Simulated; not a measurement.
Task: Ga$_{2}$Pt (fluorite or antifluorite type, Fm-3m) is relaxed with plane-wave PAW r²SCAN. What lattice parameters of the conventional cell result?

Result: a = 5.933 Å.

The workflow started from an entry of the Crystallography Open Database (COD). Whether it is the stable phase at ambient conditions was not checked. Symmetry was held in the r²SCAN relaxation; whether a distortion lowers the energy is not shown. The run is not spin-polarised. Spin–orbit coupling is left out wherever it is not named.

Potentials: the later of the program's two PAW sets.
